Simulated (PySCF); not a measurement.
## HO3S+ (SMILES O=S(=O)=[OH+]): values from several kinds of calculation

```tsv
quantity	value	level	conditions
highest occupied level	-19.57 eV	CAM-B3LYP/def2-TZVPD, PySCF	[1]
highest occupied level	-16.25 eV	PBE/def2-TZVPD, PySCF	[2]
highest occupied level	-20.50 eV	ωB97X/def2-TZVPD, PySCF	[2]
mean static polarisability	26.6 bohr³	CAM-B3LYP/def2-TZVPD, PySCF	[1]
mean static polarisability	28.7 bohr³	PBE/def2-TZVPD, PySCF	[2]
mean static polarisability	27.8 bohr³	ωB97X/def2-TZVPD, PySCF	[2]
orbital gap	10.55 eV	CAM-B3LYP/def2-TZVPD, PySCF	[1]
orbital gap	4.70 eV	PBE/def2-TZVPD, PySCF	[2]
orbital gap	12.42 eV	ωB97X/def2-TZVPD, PySCF	[2]
```

[1] gas phase, geometry PBE0-D3(BJ)/def2-SVP. [2] gas phase, geometry PBE-D3(BJ)/def2-SVP.

Levels differ between rows, so values are not all on one footing.
